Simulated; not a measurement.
The cell whose phonons are given is a generated cell of SnO: the first start was made by placing the elements on the sites of a structure type, and the end was not matched to a known phase here, so it may be hypothetical. Known forms of SnO include space group No. 129.

Phonons of a relaxed structure of SnO by density-functional perturbation theory (low response-accuracy setting, no LO–TO term) at Γ and zone-boundary points with q components 0 or ½ of the primitive reciprocal vectors. Level of theory: PBE (plane waves to 420 eV, PAW, scalar-relativistic). Γ-centred k-mesh 10×10×6, Fermi–Dirac smearing 0.05 eV. The values are rounded to 5 cm⁻¹; in metals and narrow-gap cells they move by 10 % and more with mesh and smearing.

```
CELL_PARAMETERS angstrom
      4.17144     0.00000     0.00000
     -2.08572     3.61257     0.00000
      0.00000     0.00000     5.23788
ATOMIC_POSITIONS crystal
  Sn 0.33333 0.66667 0.25000
  Sn 0.66667 0.33333 0.75000
  O  0.33333 0.66667 0.75000
  O  0.66667 0.33333 0.25000
```

Space group P6₃/mmc (No. 194).

```tsv
q	wavenumbers (cm⁻¹; i marks imaginary)
Γ	290i, 185i, 0 (×3), 75 (×2), 135 (×3), 180 (×2)
M (½, 0, 0)	275i, 230i, 210i, 145i, 55, 70, 100, 105, 125, 135, 185, 210
A (0, 0, ½)	55 (×4), 90 (×2), 170 (×4), 225 (×2)
L (½, 0, ½)	185i (×2), 35 (×2), 85 (×2), 155 (×2), 160 (×2), 270 (×2)
```

It is dynamically unstable: imaginary modes at Γ (290i cm⁻¹), M (½, 0, 0) (275i cm⁻¹), L (½, 0, ½) (185i cm⁻¹).

Following the mode at Γ: The pattern moves Sn by 0.09, O by 1.00 (largest amplitude of each element, relative to the largest of all) and lowers the symmetry to P-3m1 (No. 164) in a cell of 4 atoms. On relaxation it does not go back: it reaches P-3m1 (No. 164), 312 meV/atom below the parent; volume +12.5 %; gap 0.48 → 1.34 eV (no spin-orbit coupling).

```cif
data_O2Sn2
_chemical_formula_sum 'Sn2 O2'
_space_group_name_H-M_alt 'P-3m1'
_space_group_IT_number 164
_space_group_name_Hall '-P 3 2"'
_cell_length_a 3.89437
_cell_length_b 3.89437
_cell_length_c 6.76188
_cell_angle_alpha 90.000
_cell_angle_beta 90.000
_cell_angle_gamma 120.000
loop_
_atom_site_label
_atom_site_type_symbol
_atom_site_symmetry_multiplicity
_atom_site_Wyckoff_symbol
_atom_site_fract_x
_atom_site_fract_y
_atom_site_fract_z
_atom_site_occupancy
Sn1 Sn 2 d 0.33333 0.66667 0.29292 1
O1 O 2 d 0.66667 0.33333 0.38637 1
```

Following the mode at M (½, 0, 0): The pattern moves Sn by 0.07, O by 1.00 (largest amplitude of each element, relative to the largest of all) and lowers the symmetry to Pnma (No. 62) in a cell of 8 atoms. On relaxation it does not go back: it reaches Pnma (No. 62), 284 meV/atom below the parent; volume -8.9 %; gap 0.48 → 1.35 eV (no spin-orbit coupling).

The SnO cell reached from the M mode, which may be hypothetical too, has the orthorhombic space group Pnma (No. 62), Pearson symbol oP8. Lattice parameters: a = 5.473 Å, b = 4.559 Å, c = 5.763 Å, α = 90.00°, β = 90.00°, γ = 90.00°. Sn on 4c sees 2 O at 2.126–2.219 Å and 2 O at 2.515 Å. O on 4c has 2 Sn at 2.126–2.219 Å and 2 Sn at 2.515 Å. (Neighbours: up to the widest gap in distance over summed covalent radii, below 1.35, at either atom; cation-cation and far metal-metal contacts left out.)

No spin polarisation in the result.
